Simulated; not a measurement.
# Pa: projected DOS by orbital

```
CELL_PARAMETERS angstrom
-1.96479 1.96479 1.58405
1.96479 -1.96479 1.58405
1.96479 1.96479 -1.58405
ATOMIC_POSITIONS crystal
Pa 0.00000 0.00000 0.00000
```

The cell is the one relaxed in the Materials Project (mp-62), not relaxed further here; entries there can be hypothetical.

Semilocal functionals without a Hubbard term describe localised f shells poorly; where the shell is localised, the real material differs.

No spin–orbit coupling, which matters for the heavy atoms here.

Computed with an electronic-structure code, DFT, LDA, all-electron LAPW, scalar-relativistic.

Numerical set-up: a Γ-centred 13×13×13 k mesh, Fermi–Dirac smearing of 0.05 eV, basis error target 1 meV/atom, no spin polarisation.

States per eV for one atom of each kind, in 0.4 eV bins named by their centres, from the Fermi level, projected on a minimal set of Löwdin-orthogonalised atomic shells; orbitals are real harmonics on the Cartesian axes, equal curves share a column, and empty bins are left out, as is all above 2.6 eV, near the top of the computed bands.

Pa 5f:

```
# E all fz3 fxz2=fyz2 fz(x2-y2) fxyz fx(x2-3y2)=fy(3x2-y2)
-3.5 0.01 0.00 0.00 0.00 0.00 0.00
-3.1 0.03 0.00 0.00 0.01 0.00 0.01
-2.7 0.10 0.01 0.02 0.02 0.00 0.02
-2.3 0.21 0.01 0.04 0.04 0.01 0.03
-1.9 0.28 0.02 0.08 0.02 0.01 0.03
-1.5 0.29 0.02 0.07 0.04 0.03 0.03
-1.1 0.69 0.03 0.19 0.06 0.04 0.08
-0.7 1.06 0.05 0.32 0.09 0.06 0.11
-0.3 1.12 0.12 0.17 0.17 0.16 0.16
0.1 2.15 0.25 0.17 0.37 0.38 0.40
0.5 2.60 0.46 0.12 0.47 0.64 0.39
0.9 4.60 1.38 0.19 0.42 1.30 0.56
1.3 2.60 0.71 0.20 0.38 0.43 0.34
1.7 4.69 0.77 0.69 0.61 0.33 0.81
2.1 6.69 0.38 1.40 1.25 0.38 0.95
2.5 3.85 0.12 0.82 0.59 0.43 0.53
```

Pa 6d:

```
# E all dz2 dxz=dyz dx2-y2 dxy
-3.9 0.03 0.00 0.00 0.03 0.00
-3.5 0.11 0.01 0.01 0.08 0.00
-3.1 0.36 0.07 0.07 0.14 0.01
-2.7 0.78 0.19 0.16 0.19 0.08
-2.3 1.10 0.29 0.21 0.27 0.13
-1.9 0.97 0.23 0.18 0.19 0.19
-1.5 0.91 0.09 0.23 0.11 0.23
-1.1 1.10 0.17 0.25 0.20 0.24
-0.7 0.80 0.15 0.16 0.13 0.20
-0.3 0.58 0.09 0.11 0.10 0.19
0.1 0.54 0.08 0.08 0.08 0.21
0.5 0.41 0.07 0.07 0.02 0.18
0.9 0.39 0.06 0.10 0.02 0.12
1.3 0.35 0.06 0.10 0.03 0.06
1.7 0.45 0.14 0.08 0.07 0.07
2.1 0.48 0.10 0.11 0.07 0.09
2.5 0.66 0.18 0.14 0.10 0.10
```

Pa 6p:

```
# E all pz px=py
-3.1 0.01 0.00 0.00
-2.7 0.03 0.01 0.01
-2.3 0.05 0.01 0.02
-1.9 0.05 0.01 0.02
-1.5 0.04 0.01 0.01
-1.1 0.07 0.01 0.03
-0.7 0.06 0.02 0.02
-0.3 0.05 0.02 0.02
0.1 0.06 0.02 0.02
0.5 0.05 0.02 0.02
0.9 0.08 0.02 0.03
1.3 0.06 0.02 0.02
1.7 0.10 0.05 0.02
2.1 0.06 0.03 0.02
2.5 0.04 0.01 0.01
```

Pa 7s:

```
# E all
-4.3 0.01
-3.9 0.02
-3.5 0.03
-3.1 0.06
-2.7 0.12
-2.3 0.14
-1.9 0.09
-1.5 0.03
-1.1 0.04
-0.7 0.06
-0.3 0.06
0.1 0.06
0.5 0.03
0.9 0.04
1.3 0.04
1.7 0.07
2.1 0.04
2.5 0.02
```

The run behind this took 32 s of wall time on one thread (processor not recorded). The program was a development build.
